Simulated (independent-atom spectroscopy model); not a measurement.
Calculated: specular X-ray reflectivity by Parratt recursion with Névot-Croce roughness and Henke factors; no beam divergence or background; θ is the grazing angle of incidence, not 2θ. Photon energy 17479.3 eV (λ = 0.7093 Å).

Q: A film of SnO₂ lies on SiO₂ (density 2.2 g/cm³, roughness 0.27 nm). What thickness, density and surface roughness give this curve?

(θ (°), log₁₀ R): (0.060, -0.01), (0.070, -0.01), (0.080, -0.01), (0.090, -0.01), (0.100, -0.02), (0.110, -0.02), (0.120, -0.02), (0.130, -0.03), (0.140, -0.04), (0.150, -0.07), (0.160, -0.63), (0.170, -0.95), (0.180, -0.72), (0.190, -1.69), (0.200, -1.05), (0.210, -1.52), (0.220, -1.66), (0.230, -1.38), (0.240, -2.37), (0.250, -1.79), (0.260, -1.71), (0.270, -2.82), (0.280, -2.07), (0.290, -1.95), (0.300, -2.91), (0.310, -2.44), (0.320, -2.15), (0.330, -2.79), (0.340, -2.98), (0.350, -2.37), (0.360, -2.68), (0.370, -4.00), (0.380, -2.67), (0.390, -2.68), (0.400, -3.82), (0.410, -3.14), (0.420, -2.78), (0.430, -3.27), (0.440, -4.10), (0.450, -3.03)

A: The curve was made with thickness 54.7 nm, density 6.23 g/cm³ and roughness 0.82 nm. In a fit the fringe spacing fixes the thickness, the fringe contrast, and the critical angle where the film's is the higher one, the density, and the decay at high angle the roughness. Three successive clear minima on this grid, from 0.37° to 0.44°, give λ/(2Δsin θ) ≈ 58 nm without a refraction correction.
